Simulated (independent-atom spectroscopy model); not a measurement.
## Sr₄As₂O: electron backscattering and penetration

Material: Sr₄As₂O, density 4.445 g/cm³ (from a DFT-relaxed cell). Monte Carlo simulation with 6000 electron tracks, free-atom Dirac elastic cross sections and the Joy-Luo stopping power; no straggling, secondaries or channelling.

Beam tilt 0° from the normal.

```
beam (keV)  backscatter coefficient  mean exit energy / beam energy  depth holding 99 % of tracks (nm)  median deposition depth (nm)  radius holding 90 % of exits (nm)
        15                     0.34                            0.71                               1300                           400                                730
        20                     0.33                            0.71                               2100                           650                               1200
        30                     0.34                            0.71                               4200                          1300                               2300
```

Run: 2.7 s of CPU time on 1 thread of Intel(R) Xeon(R) Processor @ 2.60GHz (shared host), peak memory 0.87 GiB.
